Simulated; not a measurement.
The relaxed structure here is a generated cell of BP: the first start was made by placing the elements on the sites of a structure type, and the end was not matched to a known phase here, so it may be hypothetical. Known forms of BP include space group No. 216.

One stationary structure of BP. Space group P4₂/mmc (No. 131). Level of theory: PBEsol (plane waves to 420 eV, PAW, scalar-relativistic).

Space group P4₂/mmc (No. 131); a = b = 2.9808 Å, c = 5.2605 Å, α = β = γ = 90.00°

```tsv
atom	site	symmetry	x	y	z
B	2c	mmm.	0.0000	0.5000	0.0000
P	2e	-4m2	0.0000	0.0000	0.2500
```

```yaml
volume_per_atom: 11.69 Å³
density: 2.97 g/cm³
band_gap: zero (metallic)
Density of states at the Fermi level: about 0.33 states/eV/atom (0.05 eV Fermi–Dirac broadening, 16×16×9 k-mesh)
shortest_distances: B–P 1.99 Å; P–P 2.63 Å; B–B 2.98 Å
k-mesh: 16×16×9
```

No spin polarisation in the result.

The run could not lose the symmetry of its start: the end is stationary, and may be a saddle point rather than a minimum.

All atoms sit on sites fixed by symmetry, so only the cell could relax.
